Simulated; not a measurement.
**Sc: Y on the Sc sites**

Method: DFT PBE, scalar-relativistic, plane waves, PAW. Settings: 420 eV cutoff, 8×6×6 k-mesh, Gaussian smearing of 0.10 eV, no spin polarisation.

Starting point, cell and atoms relaxed:

```
Sc
1.0
     0.00000    0.00000    5.16560
     0.00000    5.74726    0.00000
    -4.97727   -2.87363    0.00000
Sc
6
Direct
  0.25000 0.66667 0.66667
  0.25000 0.33333 0.00000
  0.25000 0.00000 0.33333
  0.75000 0.33333 0.33333
  0.75000 0.00000 0.66667
  0.75000 0.66667 0.00000
```

Y takes some of the 6 Sc sites (atoms counted from 1 in the order above); cell and atoms are relaxed within the symmetry of each ordered start. The mixing energy is per mixed site over the two end members in this structure and cell, which needn't be the stable phases, so a gain doesn't show that the mixture is stable. These are small ordered cells, not random alloys.

End members: Sc at 24.63 Å³/atom and Y at 32.86 Å³/atom.

**Question.** Do Sc and Y mix with a gain or a cost in energy here?

**Answer.** With a cost in all cells computed: 36.0 meV/site at x = 0.333 (sites 4 5), 32.0 meV/site at x = 0.500 (sites 1 4 6), 49.1 meV/site at x = 0.500 (sites 4 5 6), 26.4 meV/site at x = 0.667 (sites 1 2 4 6), 18.2 meV/site at x = 0.833 (sites 1 2 3 5 6).

**Question.** How well does Vegard's rule hold for the volume?

**Answer.** The excess over the straight line is -0.34 % at x = 0.333, -0.44 % at x = 0.500, -0.03 % at x = 0.500, -0.40 % at x = 0.667, -0.24 % at x = 0.833.

Cost: 7 runs of about 5.4 core-minutes in all, on Intel Xeon 6975P-C (Granite Rapids) (shared hosts).